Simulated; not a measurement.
A geometry of FeNi away from equilibrium: step 2 of the relaxation of a relaxed FeNi cell with every coordinate shifted by Gaussian noise of σ = 0.1 Å. Calculation: PBEsol (plane waves to 420 eV, PAW, scalar-relativistic). Γ-centred k-mesh 13×13×9 on the run's cell (coarser than for final values), Fermi–Dirac smearing 0.05 eV.

```xyz
2
Lattice="2.4674 -0.0008 -0.0009 -0.0008 2.4676 -0.0033 -0.0012 -0.0048 3.5249" Properties=species:S:1:pos:R:3:forces:R:3 pbc="T T T" free_energy=-10253.910 pressure_GPa=1.2
Fe    -0.0052    -0.0819     0.0504    0.0723    0.2727    0.6815
Ni     1.2415     1.2021     1.8795   -0.0723   -0.2727   -0.6815
```

Positions in Å, forces in eV/Å, free energy of the cell in eV (comparable only within this code, potentials and settings). Largest force: 0.74 eV/Å, on Fe1, Ni2 (atoms numbered as listed); the geometry lies 0.02 eV/atom above the end of its relaxation.

Spin-polarised start, with parallel moments on Fe.

Spin state reached: ferromagnetic (net 1.57 μB/atom), from parallel starting moments; other spin orders were not run from this start.

The cell that was disturbed is our relaxation of an entry of Materials Project.
